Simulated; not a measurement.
WO₃ (space group P4/nmm)

```cif
data_O6W2
_chemical_formula_sum 'W2 O6'
_space_group_name_H-M_alt 'P4/nmm :1'
_space_group_IT_number 129
_space_group_name_Hall 'P 4ab 2ab -1ab'
_cell_length_a 5.30047
_cell_length_b 5.30047
_cell_length_c 3.96954
_cell_angle_alpha 90.000
_cell_angle_beta 90.000
_cell_angle_gamma 90.000
loop_
_space_group_symop_operation_xyz
  'x, y, z'
  '-y+1/2, x+1/2, z'
  '-x, -y, z'
  'y+1/2, -x+1/2, z'
  'x+1/2, -y+1/2, -z'
  '-y, -x, -z'
  '-x+1/2, y+1/2, -z'
  'y, x, -z'
  '-x+1/2, -y+1/2, -z'
  'y, -x, -z'
  'x+1/2, y+1/2, -z'
  '-y, x, -z'
  '-x, y, z'
  'y+1/2, x+1/2, z'
  'x, -y, z'
  '-y+1/2, -x+1/2, z'
loop_
_atom_site_label
_atom_site_type_symbol
_atom_site_symmetry_multiplicity
_atom_site_Wyckoff_symbol
_atom_site_fract_x
_atom_site_fract_y
_atom_site_fract_z
_atom_site_occupancy
W1 W 2 c 0.00000 0.50000 0.06998 1
O1 O 2 c 0.50000 0.00000 0.49186 1
O2 O 4 d 0.25000 0.25000 0.00000 1
```

E(V) scan at fixed shape, V₀ the volume above. The atoms relax within the cell's symmetry.

Method: r2SCAN (plane waves to 500 eV, PAW, scalar-relativistic). k mesh 6×6×8 (Γ-centred), Fermi-Dirac smearing 0.05 eV. E stands for the smeared free energy. Some relaxations began with atoms very close together and may have settled on another branch. With the shape held, the modulus is that of even scaling; a crystal free to change shape is softer. Spin-orbit coupling is left out, though W is heavy. WO3 is run without spin polarisation. WO3 was relaxed with its symmetry unable to fall. ΔE is measured from the relaxed starting cell.

```csv
V (Å³/atom),ΔE (meV/atom)
13.104,31.9
13.271,19.9
13.439,11.0
13.606,4.7
13.773,1.2
13.941,0.0
14.108,1.1
14.275,4.3
14.442,9.5
14.610,16.6
14.777,25.3
```

Question: What is the fitted pressure derivative B₀′?

Answer: 4.8.

Question: What bulk modulus at fixed cell shape B₀ follows from a third-order Birch-Murnaghan fit?

Answer: 181 GPa. Check by three points about V = 13.941 Å³/atom, step 0.167: d²E/dV² ≈ (1.2 − 2·0.0 + 1.1) meV / 0.167² = 0.0822 eV/Å⁶, and V·d²E/dV² × 160.2 = 184 GPa.

(Under strain, the slope of the energy per volume gives the stress and its curvature an elastic modulus.)
